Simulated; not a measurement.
## Data sheet: Ga2O3 (DFT)

Ga₂O₃:
```yaml
crystal:
  lattice:
    - [10.68371, 0.00000, 0.00000]
    - [0.00000, 3.02208, 0.00000]
    - [0.00000, 0.00000, 9.78170]
  atoms:
    - { symbol: Ga, position: [0.92364, 0.25000, 0.09104] }
    - { symbol: Ga, position: [0.42364, 0.25000, 0.40896] }
    - { symbol: Ga, position: [0.07636, 0.75000, 0.90896] }
    - { symbol: Ga, position: [0.57636, 0.75000, 0.59104] }
    - { symbol: Ga, position: [0.57257, 0.25000, 0.90869] }
    - { symbol: Ga, position: [0.07257, 0.25000, 0.59131] }
    - { symbol: Ga, position: [0.42743, 0.75000, 0.09131] }
    - { symbol: Ga, position: [0.92743, 0.75000, 0.40869] }
    - { symbol: O, position: [0.40715, 0.25000, 0.22602] }
    - { symbol: O, position: [0.90715, 0.25000, 0.27398] }
    - { symbol: O, position: [0.59285, 0.75000, 0.77398] }
    - { symbol: O, position: [0.09285, 0.75000, 0.72602] }
    - { symbol: O, position: [0.39709, 0.25000, 0.96736] }
    - { symbol: O, position: [0.89709, 0.25000, 0.53264] }
    - { symbol: O, position: [0.60291, 0.75000, 0.03264] }
    - { symbol: O, position: [0.10291, 0.75000, 0.46736] }
    - { symbol: O, position: [0.60314, 0.25000, 0.48546] }
    - { symbol: O, position: [0.10314, 0.25000, 0.01454] }
    - { symbol: O, position: [0.39686, 0.75000, 0.51454] }
    - { symbol: O, position: [0.89686, 0.75000, 0.98546] }
```

Space group Pnma (No. 62); conventional cell a = 10.6837 Å, b = 3.0221 Å, c = 9.7817 Å, α = β = γ = 90.00°.

Method: DFT-PBE with PAW potentials. Geometry: relaxed at this level of theory. Other levels are named where they apply.

**Cell and energy**

```json
{
  "volume_per_atom": "15.79 Å³",
  "density": "3.94 g/cm³",
  "Formation energy from the elements (no fitted shifts)": "-153 kJ/mol-atom"
}
```

**Electronic structure**

```json
{
  "band_gap": "1.79 eV (indirect)",
  "valence_band_maximum": "on the Y–Γ line, 64 % of the way from Y (k = 0.000, 0.182, 0.000 in fractions of the reciprocal vectors)",
  "conduction_band_minimum": "at Γ",
  "smallest_direct_gap_on_the_standard_path": "1.90 eV",
  "electron_effective_mass": "0.30, 0.35, 0.54 mₑ (principal values)",
  "HSE06 gap on the PBE cell": "3.31 eV"
}
```

**Mechanics**

```json
{
  "Bulk modulus (Birch–Murnaghan fit)": "72 kbar",
  "Pressure derivative B′": "12.2"
}
```

A made-up cell: these elements were put on the sites of a structure type; neither database checked (COD, Materials Project) lists it. It is not the phase usual at ambient conditions (space group No. 12, 167). The PBE relaxation kept the symmetry of its start; its stability against distortions is not shown here. A crystal of weakly bound layers computed without a dispersion correction: the cell and the soft elastic constants depend strongly on that. The references are the lowest solids computed at this level, not always the standard phases (solids in place of the gases). Spin–orbit coupling is left out wherever it is not named.

Potentials: the later of the program's two PAW sets.
